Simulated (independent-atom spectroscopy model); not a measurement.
## X-ray reflectivity of Ru / Bi₂Se₃ / PbS / SiO₂

Simulated: specular X-ray reflectivity by Parratt recursion with Névot-Croce roughness and Henke factors; no beam divergence or background; θ is the grazing angle of incidence, not 2θ. Photon energy 17479.3 eV; layers from the top.

```
 layer  density (g/cm³)  thickness (nm)  roughness of its top (nm)
    Ru            12.39            8.23                       0.92
Bi₂Se₃             5.94            4.75                       0.82
   PbS             7.58            10.7                       0.24
  SiO₂              2.2       substrate                       0.36
```

| θ (°) | log₁₀ R |
| --- | --- |
| 0.07 | -0.01 |
| 0.09 | -0.01 |
| 0.11 | -0.01 |
| 0.13 | -0.02 |
| 0.15 | -0.02 |
| 0.17 | -0.06 |
| 0.19 | -0.19 |
| 0.21 | -0.22 |
| 0.23 | -0.36 |
| 0.25 | -0.71 |
| 0.27 | -1.00 |
| 0.29 | -1.34 |
| 0.31 | -2.36 |
| 0.33 | -2.51 |
| 0.35 | -2.03 |
| 0.37 | -2.24 |
| 0.39 | -2.46 |
| 0.41 | -2.23 |
| 0.43 | -2.24 |
| 0.45 | -2.64 |
| 0.47 | -3.50 |
| 0.49 | -3.18 |
| 0.51 | -3.05 |
| 0.53 | -3.46 |
| 0.55 | -4.29 |
| 0.57 | -3.64 |
| 0.59 | -3.58 |
| 0.61 | -4.13 |
| 0.63 | -4.18 |
| 0.65 | -3.59 |
| 0.67 | -3.49 |
| 0.69 | -3.72 |
| 0.71 | -4.31 |
| 0.73 | -4.93 |
| 0.75 | -4.77 |
| 0.77 | -5.09 |
| 0.79 | -5.24 |
| 0.81 | -4.62 |
| 0.83 | -4.45 |
| 0.85 | -4.60 |
| 0.87 | -4.91 |
| 0.89 | -4.94 |
| 0.91 | -4.82 |
| 0.93 | -4.94 |
| 0.95 | -5.38 |
| 0.97 | -6.00 |
| 0.99 | -5.58 |
| 1.01 | -5.28 |
| 1.03 | -5.16 |
| 1.05 | -5.09 |
| 1.07 | -5.10 |
| 1.09 | -5.23 |
| 1.11 | -5.52 |
| 1.13 | -6.05 |
| 1.15 | -6.52 |
| 1.17 | -6.13 |
| 1.19 | -5.82 |
| 1.21 | -5.65 |
| 1.23 | -5.57 |
| 1.25 | -5.59 |

The reflectivity stays below one half from 0.23° on. Away from its ends the grid shows 10 minima deeper than 0.02 in log₁₀ R, and log₁₀ R is -5.6 at 1.25°.
